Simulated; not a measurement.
ZnGa2O4 (spinel, Fd-3m) at seven volumes, DFT-r²SCAN with PAW potentials, shape and atoms relaxed at each. One row is withheld.

| V (Å³/atom) | P (GPa) | gap on the k-mesh (eV) |
|---|---|---|
| 9.386 | 22.99 | 3.94 |
| 9.696 | 14.04 | 3.70 |
| 10.005 | ? | ? |
| 10.315 | 0.00 | 3.25 |
| 10.624 | -5.47 | 3.04 |
| 10.933 | -10.10 | 2.84 |
| 11.243 | -14.04 | 2.64 |

Fit the shown pressures and predict the withheld one.

P = (3/2)B₀(x^(7/2) − x^(5/2))[1 + (3/4)(B′ − 4)(x − 1)] with x = (V₀/V)^(2/3). Least squares on the six rows gives V₀ = 10.315 Å³/atom, B₀ = 197 GPa, B′ = 4.45. At V = 10.005, x = 1.0206 and P = 6.43 GPa. The run itself gave 6.44 GPa.

Do the same for the gap.

A parabola in y = ln(V/V₀) gives E_g = 3.25 + (-7.2)y + (1)y² eV; at y = -0.0305 that is 3.47 eV. The run gave 3.47 eV.

Symmetry was held in the r²SCAN relaxation; of distortions, only those at the zone centre were tested. Scalar-relativistic: spin–orbit coupling is off unless named, which matters more the heavier the elements.

Potentials: the later of the program's two PAW sets.
